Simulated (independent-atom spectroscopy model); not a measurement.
X-ray reflectivity of Ga₂O₃ / AlAs / BN / TaN / GaAs

Model calculation of the specular X-ray reflectivity by Parratt recursion with Névot-Croce roughness and Henke factors; no beam divergence or background; θ is the grazing angle of incidence, not 2θ. Photon energy 17479.3 eV; layers from the top.

| layer | density (g/cm³) | thickness (nm) | roughness of its top (nm) |
| --- | --- | --- | --- |
| Ga₂O₃ | 5.5 | 24 | 0.74 |
| AlAs | 3.45 | 20.5 | 0.61 |
| BN | 1.8 | 44.7 | 0.71 |
| TaN | 14.13 | 4.52 | 0.25 |
| GaAs | 5.32 | substrate | 0.28 |

(θ (°), log₁₀ R): (0.060, -0.01), (0.070, -0.02), (0.080, -0.02), (0.090, -0.03), (0.100, -0.03), (0.110, -0.04), (0.120, -0.05), (0.130, -0.07), (0.140, -0.09), (0.150, -0.13), (0.160, -0.57), (0.170, -0.50), (0.180, -0.48), (0.190, -1.05), (0.200, -0.44), (0.210, -1.25), (0.220, -0.62), (0.230, -0.93), (0.240, -0.77), (0.250, -1.09), (0.260, -0.79), (0.270, -1.24), (0.280, -0.95), (0.290, -1.34), (0.300, -1.15), (0.310, -1.33), (0.320, -1.20), (0.330, -1.79), (0.340, -1.30), (0.350, -1.82), (0.360, -1.55), (0.370, -1.99), (0.380, -1.75), (0.390, -2.23), (0.400, -1.82), (0.410, -2.44), (0.420, -2.23), (0.430, -2.34), (0.440, -2.65), (0.450, -2.73), (0.460, -3.04), (0.470, -2.85), (0.480, -3.90), (0.490, -2.85), (0.500, -3.46), (0.510, -3.68), (0.520, -3.36), (0.530, -3.59), (0.540, -3.11), (0.550, -3.86)

The reflectivity stays below one half from 0.16° on. Away from its ends the grid shows 17 minima deeper than 0.02 in log₁₀ R, and log₁₀ R is -3.9 at 0.55°. Above the critical angle this step would barely resolve the fastest fringes.
